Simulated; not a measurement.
LaOF:
```cif
data_F2La2O2
_chemical_formula_sum 'La2 O2 F2'
_space_group_name_H-M_alt 'P 1'
_space_group_IT_number 1
_cell_length_a 4.00104
_cell_length_b 4.00104
_cell_length_c 5.71191
_cell_angle_alpha 90.000
_cell_angle_beta 90.000
_cell_angle_gamma 90.000
loop_
_space_group_symop_operation_xyz
  'x, y, z'
loop_
_atom_site_label
_atom_site_type_symbol
_atom_site_fract_x
_atom_site_fract_y
_atom_site_fract_z
_atom_site_occupancy
La1 La 0.50000 0.00000 0.71801 1
La2 La 0.00000 0.50000 0.28199 1
O1 O 0.00000 0.00000 0.50000 1
O2 O 0.50000 0.50000 0.50000 1
F1 F 0.50000 0.50000 0.00000 1
F2 F 0.00000 0.00000 0.00000 1
```

Relaxed with LDA.

Question: Decompose the optical modes at the zone centre into irreducible representations, and say which are infrared and Raman allowed.

Answer: Point group 4/mmm: Γ_opt = A1g + 2A2u + 2B1g + 3Eg + 2Eu. Infrared: A2u, Eu. Raman: A1g, B1g, Eg.

Question: Assign frequencies (DFPT, DFT-LDA with PAW potentials; without the LO–TO term).

Answer: Eg 132, Eu 177, B1g 185, A1g 230, A2u 240, Eg 267, Eu 311, B1g 364, Eg 443, A2u 499 cm⁻¹.

Subscripts of B labels follow the axes of the standard setting.

Space group P4/nmm. The workflow started from a Materials Project entry (that database holds measured and hypothetical structures alike); the Crystallography Open Database copy checked does not list it. COD files the formula under space group No. 166, so this cell is another polymorph or a model. Its standing as an ambient phase is unchecked. The LDA relaxation kept the symmetry of its start; phonons on a q-mesh show no instability. Spin–orbit coupling is left out wherever it is not named.

Potentials: the later of the program's two PAW sets.
